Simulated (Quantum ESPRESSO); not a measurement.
```
CELL_PARAMETERS angstrom
      4.53640     0.00000     0.00000
     -2.26820     3.92864     0.00000
      0.00000     0.00000     8.11955
ATOMIC_POSITIONS crystal
  Ba 0.66667 0.33333 0.68472
  Ba 0.33333 0.66667 0.31528
  H  0.66667 0.33333 0.36103
  H  0.33333 0.66667 0.63897
  H  0.00000 0.00000 0.50000
  I  0.00000 0.00000 0.00000
```
The cell was made here from a computed Materials Project entry: H3 and its equivalents moved by 0.04 Å along (0.00, 0.00, 1.00), space group kept. The parent is Ba2H3I in P-3m1; whether this form has been observed was not checked. Stability against distortions was not tested.

A lattice sum over point charges, one formal value an element (Ba +2, H -1, I -1), with no Sternheimer factor, costs far less than a self-consistent run. Taken along the main axis of each site's self-consistent tensor, it gives:

| site | V along that axis, point charges (a.u.) |
|---|---|
| Ba (atoms 1, 2) | 0.005 |
| I (atom 6) | 0.006 |

Problem. How do the values of PBE PAW (JTH datasets; density from pw.x of a modified build of Quantum ESPRESSO, gradients reconstructed from it by a script) compare?

Solution. 
| site | Vzz, PAW (a.u.) | PAW over point charges |
|---|---|---|
| Ba | 0.514 | 99 |
| I | 0.703 | 120 |
  Cores are frozen. Ba, I had no test against all-electron runs. Spin–orbit coupling is left out, a limit on Ba, I.
